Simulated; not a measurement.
A starting guess for KZnF3:

```yaml
crystal:
  lattice:
    - [4.05000, 0.00000, 0.00000]
    - [0.00000, 4.05000, 0.00000]
    - [0.00000, 0.00000, 4.05000]
  atoms:
    - { symbol: K, position: [0.00000, 0.00000, 0.00000] }
    - { symbol: Zn, position: [0.50000, 0.50000, 0.50000] }
    - { symbol: F, position: [0.50000, 0.50000, 0.00000] }
    - { symbol: F, position: [0.00000, 0.50000, 0.50000] }
    - { symbol: F, position: [0.50000, 0.00000, 0.50000] }
```

Q: What pressure does PBE in a plane-wave PAW code find here?

A: 4.6 GPa.

Q: Cell and atoms are relaxed under the start's symmetry. What changes?

A: The volume grows by 5.9 % and the energy changes by -11 meV/atom; space group Pm-3m. Structure at the end of this first relaxation, on a 6×6×6 k-mesh:
```yaml
crystal:
  lattice:
    - [4.12756, 0.00000, 0.00000]
    - [0.00000, 4.12756, 0.00000]
    - [0.00000, 0.00000, 4.12756]
  atoms:
    - { symbol: K, position: [0.00000, 0.00000, 0.00000] }
    - { symbol: Zn, position: [0.50000, 0.50000, 0.50000] }
    - { symbol: F, position: [0.50000, 0.50000, 0.00000] }
    - { symbol: F, position: [0.00000, 0.50000, 0.50000] }
    - { symbol: F, position: [0.50000, 0.00000, 0.50000] }
```

The PBE relaxation kept the symmetry of its start.

Potentials: the later of the program's two PAW sets.
